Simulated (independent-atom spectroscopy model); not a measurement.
Simulated: specular X-ray reflectivity by Parratt recursion with Névot-Croce roughness and Henke factors; no beam divergence or background; θ is the grazing angle of incidence, not 2θ. Photon energy 17479.3 eV (λ = 0.7093 Å).

Q: A film of GaN lies on MgO (density 3.58 g/cm³, roughness 0.76 nm). What thickness, density and surface roughness give this curve?

(θ (°), log₁₀ R): (0.060, -0.02), (0.070, -0.02), (0.080, -0.02), (0.090, -0.03), (0.100, -0.03), (0.110, -0.04), (0.120, -0.05), (0.130, -0.06), (0.140, -0.08), (0.150, -0.14), (0.160, -0.51), (0.170, -0.85), (0.180, -0.86), (0.190, -1.33), (0.200, -1.20), (0.210, -1.45), (0.220, -1.69), (0.230, -1.51), (0.240, -1.93), (0.250, -1.92), (0.260, -1.80), (0.270, -2.21), (0.280, -2.20), (0.290, -2.04), (0.300, -2.39), (0.310, -2.51), (0.320, -2.27), (0.330, -2.49), (0.340, -2.81), (0.350, -2.53), (0.360, -2.58), (0.370, -2.98), (0.380, -2.84), (0.390, -2.71), (0.400, -2.99), (0.410, -3.18), (0.420, -2.91), (0.430, -3.00), (0.440, -3.37), (0.450, -3.21), (0.460, -3.09), (0.470, -3.36), (0.480, -3.54), (0.490, -3.29), (0.500, -3.35), (0.510, -3.68), (0.520, -3.59), (0.530, -3.44), (0.540, -3.64), (0.550, -3.88), (0.560, -3.66), (0.570, -3.65), (0.580, -3.94), (0.590, -3.97), (0.600, -3.78), (0.610, -3.90), (0.620, -4.17), (0.630, -4.04), (0.640, -3.95), (0.650, -4.16)

A: The curve was made with thickness 54.1 nm, density 5.89 g/cm³ and roughness 0.52 nm. In a fit the fringe spacing fixes the thickness, the fringe contrast, and the critical angle where the film's is the higher one, the density, and the decay at high angle the roughness. Three successive clear minima on this grid, from 0.55° to 0.62°, give λ/(2Δsin θ) ≈ 58 nm without a refraction correction.
